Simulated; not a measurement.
**AcS (PbO-type structure): a workflow**

Method: PBE, scalar-relativistic; no spin polarisation; PAW, 600 eV, Γ-centred 8×8×6 mesh, 0.05 eV Gaussian smearing. The datasets are the program's generated set soft_2.

The cell came from substitution into a structure type; whether the compound takes it is for experiment to say.

The first cell:

```yaml
crystal:
  lattice:
    - [5.19819, 0.00000, 0.00000]
    - [0.00000, 5.19819, 0.00000]
    - [0.00000, 0.00000, 6.56545]
  atoms:
    - { symbol: Ac, position: [0.50000, 0.00000, 0.22499] }
    - { symbol: Ac, position: [0.00000, 0.50000, 0.77501] }
    - { symbol: S, position: [0.00000, 0.00000, 0.00000] }
    - { symbol: S, position: [0.50000, 0.50000, 0.00000] }
```

The runs in order:

| run | level | k-mesh | kind | V (Å³/atom) | P (GPa) | E − E(final) (meV/atom) | gap on the mesh (eV) |
| --- | --- | --- | --- | --- | --- | --- | --- |
| 1 | PBE | 4×4×4 | shape and atoms relaxed, volume fixed | 44.35 | -0.7 | – | metal |
| 2 | PBE | 4×4×4 | shape and atoms relaxed, volume fixed | 42.76 | 0.1 | – | metal |
| 3 | PBE | 8×8×6 | shape and atoms relaxed, volume fixed | 42.76 | 0.1 | 0.0 | metal |
| 4 | PBE | 8×8×6 | shape and atoms relaxed, volume fixed | 42.93 | 0.0 | 0.0 | metal |

The cell is relaxed to zero pressure at this level.

The final structure (symmetry read at 0.01 Å). The structure is tetragonal, space group P4/nmm (No. 129). The conventional cell has a = 5.076 Å, b = 5.076 Å, c = 6.666 Å, α = 90.00°, β = 90.00°, γ = 90.00°. Ac (site symmetry 4mm) is surrounded by 4 S at 2.92 Å. Around S (site symmetry -4m2) lie 4 Ac at 2.92 Å. (Neighbours are counted to 15 % beyond the shortest distance.)

At the final geometry the gap, band path included, is zero (metallic). The equation of state gives B0 = 19.7 GPa and B0′ = 3.0. Against the elements' standard states, run alike and uncorrected, the formation energy is -1.52 eV/atom. The runs in the table took roughly 21 core-minutes.

**Reading the result.**

A formal count (Ac³⁺, S²⁻) leaves 1 electron a formula unit beyond the anions' closed shells. It goes into the bands above the anion p states, which fits the metal found.

For elements this heavy, spin–orbit coupling would shift levels and gaps; it isn't included here.
